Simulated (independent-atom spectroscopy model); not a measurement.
Angle-resolved photoemission from 4.4 nm WSe₂ on Al₂O₃

Calculated: angle-resolved photoelectron peak ratio of a uniform film on a substrate, with effective attenuation lengths from TPP-2M inelastic mean free paths (nominal band gaps) corrected for elastic scattering by the single-scattering albedo, Dirac-Hartree-Slater cross sections, magic-angle geometry in the dipole approximation. Angles are from the surface normal. Film WSe₂ (8.75 g/cm³) on Al₂O₃ (3.95 g/cm³), photon energy 1486.7 eV, peaks W 4d5/2 (film) and O 1s (substrate).

Attenuation lengths: 1.75 nm for the film peak in the film, 1.41 nm for the substrate peak in the film and 2.06 nm in the substrate.

The ratio is R = R∞·[1 − exp(−d/(L_f cos θ))]/exp(−d/(L_s cos θ)), with L_f and L_s the first two lengths and R∞ = 0.6212 the ratio of the bulk signals, which holds the third.

```
emission angle (°)  film/substrate ratio
                 0                  12.8
                10                  13.5
                20                  15.9
                30                  21.4
                40                  34.8
                45                  49.3
                50                  77.3
                55                   140
```
